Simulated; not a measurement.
ZrRu:
```
ZrRu
1.0
    3.27000     0.00000     0.00000
    0.00000     3.27000     0.00000
    0.00000     0.00000     3.27000
Zr Ru
1 1
Cartesian
  1.63500   1.63500   1.63500
  0.00000   0.00000   0.00000
```

This is the PBE-relaxed structure.

Problem. All from the unnamed program at the PBE level (PAW), unless another level is named. Estimate the density of states at the Fermi level.

Solution. 0.24 states/eV per atom (mean over ±0.08 eV).

Problem. Give the formation energy from the elements (no fitted shifts).

Solution. -654 meV/atom.

Space group Pm-3m (CsCl type). The first step of the workflow began from a Materials Project structure, measured or hypothetical; the Crystallography Open Database files this formula in space group No. 221, but the cells were not matched. Its standing as an ambient phase is unchecked. The cell was relaxed with PBE under the symmetry of its start; whether a distortion lowers the energy is not shown. No spin polarisation was allowed. The references are the lowest solids computed at this level, not always the standard phases. Scalar-relativistic: spin–orbit coupling is off unless named, which matters more the heavier the elements.

Potentials: the later of the program's two PAW sets.
